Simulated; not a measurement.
ZrAl3:
Space group Pm-3m (No. 221); a = b = c = 4.1042 Å, α = β = γ = 90.00°

| atom | site | symmetry | x | y | z |
|---|---|---|---|---|---|
| Zr | 1a | m-3m | 0.0000 | 0.0000 | 0.0000 |
| Al | 3c | 4/mm.m | 0.0000 | 0.5000 | 0.5000 |

Relaxed with PBE.

Q: Decompose the optical modes at the zone centre into irreducible representations, and say which are infrared and Raman allowed.

A: Point group m-3m: Γ_opt = 2T1u + T2u. Infrared: T1u. Raman: none.

Q: Assign frequencies (DFPT, the unnamed program at the PBE level (PAW)).

A: T1u 207, T2u 273, T1u 319 cm⁻¹.

The workflow started from a Materials Project entry (that database holds measured and hypothetical structures alike); the Crystallography Open Database copy checked does not list it. COD files the formula under space group No. 139, so this cell is another polymorph or a model. With Zr and Al taken as one species the cell has the higher symmetry Fm-3m, so it may be an ordered model of a mixed-site phase. Whether it is the stable phase at ambient conditions was not checked. The cell was relaxed with PBE under the symmetry of its start; phonons on a q-mesh show no instability. No spin polarisation was allowed. As this level gives no gap, phonon frequencies hold no LO–TO term and depend on the k-mesh and smearing (Fermi–Dirac, 0.1 eV here).

Potentials: the later of the program's two PAW sets.
